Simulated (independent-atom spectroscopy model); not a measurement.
## Li₂MgSi₄Cu₂O₁₂: electron backscattering and penetration

Material: Li₂MgSi₄Cu₂O₁₂, density 3.492 g/cm³ (from a DFT-relaxed cell). Monte Carlo simulation with 6000 electron tracks, free-atom Dirac elastic cross sections and the Joy-Luo stopping power; no straggling, secondaries or channelling.

Beam tilt 45° from the normal.

```tsv
beam (keV)	backscatter coefficient	mean exit energy / beam energy	depth holding 99 % of tracks (nm)	median deposition depth (nm)	radius holding 90 % of exits (nm)
3	0.27	0.66	97	29	63
20	0.27	0.65	2400	730	1700
50	0.28	0.66	11000	3600	8100
```

Run: 1.8 s of CPU time on 1 thread of Intel(R) Xeon(R) Processor @ 2.60GHz (shared host), peak memory 0.87 GiB.
